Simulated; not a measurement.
A run. Input:

Input:
```yaml
crystal:
  lattice:
    - [3.0313401768, 0.0, 0.0]
    - [-1.5156700884, 2.6252176006, 0.0]
    - [0.0, 0.0, 38.0]
  periodic: [true, true, false]
  atoms:
    - { symbol: F, position: [0.0, 0.0, 0.4261295892] }
    - { symbol: Nb, position: [0.6666666667, 0.3333333333, 0.4645998676] }
    - { symbol: N, position: [0.0, 0.0, 0.5] }
    - { symbol: Nb, position: [0.3333333333, 0.6666666667, 0.5354001324] }
    - { symbol: F, position: [0.0, 0.0, 0.5738704108] }
kpoints:
  mp_grid: { grid: [24, 24, 1] }
basis: { xc_grid: 2 }
hamiltonian:
  xc: pbe
  pseudopotentials: { kind: paw }
scf:
  occupations: { method: gaussian, width: 0.05 }
relax:
  f_tol: 0.005
  max_steps: 150
output:
  eigenvalues: true
  stress: true
  write_potential: true
  volumetric_format: []
```

Output (shortened):

```
WARN output.stress: scf.convergence.dr2_threshold = 2.5e-8 eV (the default of a walk held to its f_tol) is looser than the 5e-10 eV advised for a printed …
Pseudopotential: F, paw, valence charge 7
Pseudopotential: Nb, paw, valence charge 13
Pseudopotential: N, paw, valence charge 5
Functional definition: PBE
Crystal: 5 atoms, lattice volume = 302.401 Å³
Basis set: ecut = 420 eV, 5851 PW (Γ), exchange–correlation on 48×48×512 points (8 copies of the dense FFT grid, shifted against one another)
Bands: 28, of which v1, the nominal top of the filled ones, is band 23 counted from 1 (22 counted from 0)
Symmetry: 12 space group operations
Space group: P-3m1 (ITA 164), of the structure as read, at distance tolerance 6.7e-5 Å
k-points: 61 of 576
SCF iter   1: F=—  HF=-11108.283263 eV  |F-HF|=—  |Δ(HF+E_count)|=         —  Δρ=3.62e-3  dr2=3.73e-2  ethr=1.77e-3  ⟨swp⟩=14.1  Hψ=12980  notcnv=0
preconditioner: auto → LDOS
SCF iter   2: F=—  HF=-11108.283676 eV  |F-HF|=—  |Δ(HF+E_count)|=   4.12e-4  Δρ=9.19e-4  dr2=1.92e-3  ethr=8.29e-5  ⟨swp⟩=3.4  Hψ=4629  notcnv=0  defer=66
SCF iter   3: F=—  HF=-11108.283854 eV  |F-HF|=—  |Δ(HF+E_count)|=   1.78e-4  Δρ=5.23e-4  dr2=8.40e-4  ethr=4.26e-6  ⟨swp⟩=3.6  Hψ=4052  notcnv=0  defer=66
SCF iter   4: F=—  HF=-11108.283747 eV  |F-HF|=—  |Δ(HF+E_count)|=   1.07e-4  Δρ=1.37e-4  dr2=5.46e-5  ethr=1.87e-6  ⟨swp⟩=2.6  Hψ=2606  notcnv=0  defer=66
SCF iter   5: F=—  HF=-11108.284055 eV  |F-HF|=—  |Δ(HF+E_count)|=   3.08e-4  Δρ=4.77e-5  dr2=6.38e-6  ethr=1.21e-7  ⟨swp⟩=4.2  Hψ=4269  notcnv=0  defer=66
SCF iter   6: F=-11108.284055 eV  HF=-11108.284055 eV  |F-HF|=2.42e-7  |Δ(HF+E_count)|=   2.12e-7  Δρ=9.71e-6  dr2=2.83e-7  ethr=1.39e-9  ⟨swp⟩=24.0  Hψ=24081  notcnv=0
SCF 1 converged in 6 iterations: F = -11108.284055 eV  dr2 = 2.83e-7
relax step   1: F+E_penalty+E_count = -11108.28405539 eV  Δ(F+E_penalty+E_count) = +0.000e0 eV  max|allowed force component| = 2.434e-1 eV/Å  Δτ_max = 0.0000 Å  (6 SCF iters, dr2 threshold 6.25e-7 eV, accepted)
Crystal: 5 atoms, lattice volume = 302.401 Å³
iter 1 solved again at ethr=6.06e-5 eV; its pass at ethr=3.10e-3 eV (dr2=2.73e-2 eV) is discarded
SCF iter   1: F=—  HF=-11108.300552 eV  |F-HF|=—  |Δ(HF+E_count)|=         —  Δρ=4.00e-3  dr2=2.69e-2  ethr=6.06e-5  ⟨swp⟩=3.8  Hψ=8052  notcnv=0  defer=66
preconditioner: auto → LDOS
SCF iter   2: F=—  HF=-11108.300028 eV  |F-HF|=—  |Δ(HF+E_count)|=   5.23e-4  Δρ=2.43e-3  dr2=1.59e-2  ethr=5.99e-5  ⟨swp⟩=3.3  Hψ=3958  notcnv=0  defer=66
SCF iter   3: F=—  HF=-11108.296748 eV  |F-HF|=—  |Δ(HF+E_count)|=   3.28e-3  Δρ=7.57e-4  dr2=2.03e-3  ethr=3.54e-5  ⟨swp⟩=2.9  Hψ=3403  notcnv=0  defer=66
SCF iter   4: F=—  HF=-11108.296563 eV  |F-HF|=—  |Δ(HF+E_count)|=   1.85e-4  Δρ=2.03e-4  dr2=8.65e-5  ethr=4.52e-6  ⟨swp⟩=2.8  Hψ=3238  notcnv=0  defer=66
SCF iter   5: F=—  HF=-11108.296552 eV  |F-HF|=—  |Δ(HF+E_count)|=   1.08e-5  Δρ=4.68e-5  dr2=4.52e-6  ethr=1.92e-7  ⟨swp⟩=3.6  Hψ=3851  notcnv=0  defer=66
SCF iter   6: F=-11108.296560 eV  HF=-11108.296558 eV  |F-HF|=1.70e-6  |Δ(HF+E_count)|=   6.10e-6  Δρ=1.30e-5  dr2=2.77e-7  ethr=8.23e-9  ⟨swp⟩=27.9  Hψ=23488  notcnv=0
SCF 2 converged in 6 iterations: F = -11108.296560 eV  dr2 = 2.77e-7
relax step   2: F+E_penalty+E_count = -11108.29655969 eV  Δ(F+E_penalty+E_count) = -1.250e-2 eV  max|allowed force component| = 1.312e-1 eV/Å  Δτ_max = 0.0620 Å  (6 SCF iters, dr2 threshold 3.70e-6 eV, accepted)
Crystal: 5 atoms, lattice volume = 302.401 Å³
SCF iter   1: F=—  HF=-11108.300455 eV  |F-HF|=—  |Δ(HF+E_count)|=         —  Δρ=1.26e-3  dr2=2.72e-3  ethr=5.93e-5  ⟨swp⟩=3.1  Hψ=4291  notcnv=0  defer=67
preconditioner: auto → LDOS
SCF iter   2: F=—  HF=-11108.300361 eV  |F-HF|=—  |Δ(HF+E_count)|=   9.37e-5  Δρ=7.66e-4  dr2=1.63e-3  ethr=6.06e-6  ⟨swp⟩=4.2  Hψ=4886  notcnv=0  defer=67
SCF iter   3: F=—  HF=-11108.300048 eV  |F-HF|=—  |Δ(HF+E_count)|=   3.14e-4  Δρ=2.48e-4  dr2=2.08e-4  ethr=3.61e-6  ⟨swp⟩=2.9  Hψ=2755  notcnv=0  defer=67
SCF iter   4: F=—  HF=-11108.300120 eV  |F-HF|=—  |Δ(HF+E_count)|=   7.17e-5  Δρ=4.24e-5  dr2=3.89e-6  ethr=4.63e-7  ⟨swp⟩=3.3  Hψ=3251  notcnv=0  defer=67
SCF iter   5: F=-11108.300122 eV  HF=-11108.300121 eV  |F-HF|=6.83e-7  |Δ(HF+E_count)|=   1.39e-6  Δρ=1.35e-5  dr2=4.79e-7  ethr=2.39e-9  ⟨swp⟩=26.8  Hψ=23670  notcnv=0
SCF 3 converged in 5 iterations: F = -11108.300122 eV  dr2 = 4.79e-7
  Residual-converged pass: ⟨swp⟩=1.1  Hψ=1958  notcnv=0  max |occ|·‖R‖ = 7.0e-9 eV (tolerance 1.0e-8 eV)  dr2=4.79e-7  dr2_onsite=2.20e-8  max |Δocc| = 3.6e-10
relax step   3: F+E_penalty+E_count = -11108.30012157 eV  Δ(F+E_penalty+E_count) = -3.562e-3 eV  max|allowed force component| = 2.886e-3 eV/Å  Δτ_max = 0.0194 Å  (5 SCF iters, dr2 threshold 1.08e-6 eV, accepted)
Crystal: 5 atoms, lattice volume = 302.401 Å³
iter 1 solved again at ethr=1.07e-9 eV; its pass at ethr=3.10e-3 eV (dr2=4.82e-7 eV) is discarded
SCF iter   1: F=—  HF=-11108.300216 eV  |F-HF|=—  |Δ(HF+E_count)|=         —  Δρ=1.35e-5  dr2=4.81e-7  ethr=1.07e-9  ⟨swp⟩=1.0  Hψ=4880  notcnv=0
preconditioner: auto → LDOS
SCF iter   2: F=—  HF=-11108.300122 eV  |F-HF|=—  |Δ(HF+E_count)|=   9.41e-5  Δρ=1.36e-5  dr2=4.96e-7  ethr=1.07e-9  ⟨swp⟩=2.9  Hψ=3471  notcnv=0
SCF iter   3: F=—  HF=-11108.300122 eV  |F-HF|=—  |Δ(HF+E_count)|=   3.61e-8  Δρ=2.98e-6  dr2=2.82e-8  ethr=1.07e-9  ⟨swp⟩=3.0  Hψ=2789  notcnv=0
SCF iter   4: F=-11108.300122 eV  HF=-11108.300122 eV  |F-HF|=6.44e-9  |Δ(HF+E_count)|=   5.42e-8  Δρ=9.19e-7  dr2=2.57e-9  ethr=5.56e-11  ⟨swp⟩=17.0  Hψ=18179  notcnv=0
SCF 4 converged in 4 iterations: F = -11108.300122 eV  dr2 = 2.57e-9
relax step   4: F+E_penalty+E_count = -11108.30012185 eV  Δ(F+E_penalty+E_count) = -2.739e-7 eV  max|allowed force component| = 3.004e-3 eV/Å  Δτ_max = 0.0000 Å  (4 SCF iters, accepted)
WARN: The output density's exchange-correlation potential varies sharply where the density is thin …
the relaxation is at rest under the 12 symmetry operations that the run kept from its start: a minimum is not shown …
SCF converged after 4 iterations
Stability not checked: this state was not tested for a lower state beside it, because too few of the mixer's solves of this state at the end of the SCF gave a …
Free energy (F): -11108.300122 eV
Harris-Foulkes:  -11108.300122 eV  (|F-HF|=6.44e-9)
Internal energy: -11108.297598 eV  (E = F + TS)
E sigma→0 (E₀):  -11108.298860 eV
Entropy (-TS):   -0.002524 eV (-0.505 meV/atom)
Fermi energy:    -4.397318 eV
--- Per-component energies (eV) ---
  E_band       = -1090.241465
  E_kinetic    = 1330.776244
  E_local      = -171183.035252  (includes V_loc(G=0)·N_el)
  E_nonlocal   = 430.551587
  E_hartree    = 84700.691201
  E_xc         = -569.962148
  E_vxc        = -705.950544  (∫ρ·V_xc dr)
  E_paw        = -6673.720008  (= ΣΔE_a)
  E_vpaw       = -363.968370  (= ΣTr[D̂ρ^β])
  E_aug_tail   = 0.004183  (compensation charges beyond the density's cutoff)
  E_ewald      = 80856.396593
  E_smearing   = -0.002524  (= −TS)
  E_closure    = 0.000000  (closes the sum)
  Σ components = -11108.300122   (vs F -11108.300122, Δ=0.00e0)
  [band-id]    e_kinetic+e_local+e_nonlocal+2·e_hartree+e_vxc+e_vpaw+e_augmentation_tail = -1090.239749   (vs E_band -1090.241465, Δ=1.72e-3)
--- Forces (eV/Å), atoms counted from 1 ---
  atom   1  F      0.00000000     0.00000000     0.00127638
  atom   2  Nb     0.00000000     0.00000000    -0.00300354
  atom   3  N      0.00000000     0.00000000     0.00000000
  atom   4  Nb     0.00000000     0.00000000     0.00300354
  atom   5  F      0.00000000     0.00000000    -0.00127638
  max |Σ_I F_I| component: 2.31e-18 eV/Å
--- 2D stress c σ (N/m, compression-positive) ---
       -5.476279       0.000000       0.000000
        0.000000      -5.476279       0.000000
        0.000000       0.000000       0.000000
  P = ½ c Tr σ = -5.4763 N/m
--- Band table (eV; the first three rows and the last of 61) ---
  k-point 0: bands = ["-60.9972", "-60.9419", "-37.6315", "-37.1557", "-36.5722", "-36.5722", "-36.5412", "-36.5412", "-30.1764", "-30.1378", "-21.1874", "-13.3625", "-12.0731", "-11.4060", "-11.4060", "-11.4057", "-11.4057", "-10.2912", "-10.1294", …
  k-point 1: bands = ["-60.9951", "-60.9401", "-37.6257", "-37.1541", "-36.5888", "-36.5768", "-36.5581", "-36.5435", "-30.1721", "-30.1351", "-21.1787", "-13.3313", "-12.0732", "-11.4403", "-11.4318", "-11.4099", "-11.4017", "-10.2888", "-10.1735", …
  k-point 2: bands = ["-60.9888", "-60.9351", "-37.6089", "-37.1500", "-36.6377", "-36.6067", "-36.5899", "-36.5505", "-30.1598", "-30.1276", "-21.1533", "-13.2424", "-12.0747", "-11.5321", "-11.5116", "-11.4168", "-11.3983", "-10.3378", "-10.2433", …
  k-point 60: bands = ["-60.8406", "-60.8406", "-37.3721", "-37.2356", "-37.2356", "-37.1993", "-36.9992", "-36.9992", "-29.9984", "-29.9885", "-20.6923", "-12.8255", "-12.8255", "-12.1189", "-12.1189", "-12.0784", "-11.8883", "-11.0072", "-11.0072", …
--- Relaxed structure (4 steps of the walk, 4 accepted, 0 SCFs on fresh bases) ---
  F+E_penalty+E_count = -11108.30012185 eV   max|allowed force component| = 3.004e-3 eV/Å
  cell:  # Å, volume = 302.4012 Å³
    - [3.0313401767877535, 0.0, 0.0]
    - [-1.5156700883938767, 2.625217600610606, 0.0]
    - [0.0, 0.0, 38.0]
  atoms:
    - { symbol: F, position: [1.8028807000715273e-18, 0.0, 0.42725144870140086] }
    - { symbol: Nb, position: [0.6666666666666669, 0.3333333333333333, 0.46528752039330545] }
    - { symbol: N, position: [0.0, 0.0, 0.5] }
    - { symbol: Nb, position: [0.3333333333333333, 0.6666666666666667, 0.5347124796066947] }
    - { symbol: F, position: [-1.8028807000715273e-18, 0.0, 0.5727485512985991] }
```

Cost: about 2.3 core-minutes (a rough figure) on shared cores.

This run is a variant of the relaxed cell: strain +2 % along x, +2 % along y, atoms relaxed.

The layer was typed in or built on a layer type; whether it exists free-standing was not checked. The strained cell keeps its size and symmetry.

Potentials: the later of the program's two PAW sets.

The program is a plane-wave DFT code.
